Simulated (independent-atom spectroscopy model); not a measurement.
LaCoC₂: neutron scattering length density

Material: LaCoC₂, density 6.833 g/cm³ (from a DFT-relaxed cell). Computed from tabulated neutron scattering lengths and cross sections; absorption goes as the wavelength, and magnetic scattering is left out.

Wavelength 1.54 Å.

```
Scattering length density                                : 4.46 × 10⁻⁶ Å⁻²
Critical q                                               : 0.0150 Å⁻¹
Absorption coefficient                                   : 0.733 cm⁻¹
Incoherent coefficient                                   : 0.110 cm⁻¹
N × coherent cross section (no crystal structure)        : 0.379 cm⁻¹
1/e length, absorption and incoherent                    : 11.9 mm
X-ray scattering length density at Cu Kα (rₑNΣf₁, Henke) : 48.3 × 10⁻⁶ Å⁻²
```
